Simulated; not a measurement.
Data:

TiCo:
```xyz
2
Lattice="2.9887 0.0000 0.0000 0.0000 2.9887 0.0000 0.0000 0.0000 2.9887" Properties=species:S:1:pos:R:3 pbc="T T T"
Ti     0.0000     0.0000     0.0000
Co     1.4943     1.4943     1.4943
```
The run is spin-polarised.

This is the r²SCAN-relaxed structure.

Problem. All from the unnamed program at the r²SCAN level (PAW), unless another level is named. Estimate the magnetic order.

Solution. ferrimagnetic.

Problem. What about the Bader charges?

Solution. Ti +1.32, Co -1.32 e.

Space group Pm-3m (CsCl type). Symmetry was held in the r²SCAN relaxation, as lowered by the spin order. Spin order of the final state: ferrimagnetic, chosen from 4 collinear starts compared on coarse meshes (ties went to the first, and starts can fall back to one state), not a proven ground state. Other orbital occupations within this spin state were not tried. For itinerant 3d metals, meta-GGAs of the SCAN family and hybrids are commonly reported to give too large moments.

Potentials: the later of the program's two PAW sets.
